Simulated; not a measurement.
A starting guess for TiO$_{2}$:

```yaml
crystal:
  lattice:
    - [4.59220, 0.00000, 0.00000]
    - [0.00000, 4.59220, 0.00000]
    - [0.00000, 0.00000, 2.95740]
  atoms:
    - { symbol: Ti, position: [0.00000, 0.00000, 0.00000] }
    - { symbol: Ti, position: [0.50000, 0.50000, 0.50000] }
    - { symbol: O, position: [0.30496, 0.30496, 0.00000] }
    - { symbol: O, position: [0.80496, 0.19504, 0.50000] }
    - { symbol: O, position: [0.19504, 0.80496, 0.50000] }
    - { symbol: O, position: [0.69504, 0.69504, 0.00000] }
```

What pressure and largest force component does PBEsol in a plane-wave PAW code find here?

-1.7 GPa and 0.02 eV/Å.

Cell and atoms are relaxed under the start's symmetry. What changes?

The volume shrinks by 0.7 % and the energy changes by -1 meV/atom; space group P4_2/mnm. Structure at the end of this first relaxation, on a coarse k-mesh:
```yaml
crystal:
  lattice:
    - [4.59117, 0.00000, 0.00000]
    - [0.00000, 4.59117, 0.00000]
    - [0.00000, 0.00000, 2.93906]
  atoms:
    - { symbol: Ti, position: [0.00000, 0.00000, 0.00000] }
    - { symbol: Ti, position: [0.50000, 0.50000, 0.50000] }
    - { symbol: O, position: [0.30444, 0.30444, 0.00000] }
    - { symbol: O, position: [0.80444, 0.19556, 0.50000] }
    - { symbol: O, position: [0.19556, 0.80444, 0.50000] }
    - { symbol: O, position: [0.69556, 0.69556, 0.00000] }
```

The PBEsol relaxation kept the symmetry of its start. No spin polarisation was allowed.

Potentials: the later of the program's two PAW sets.
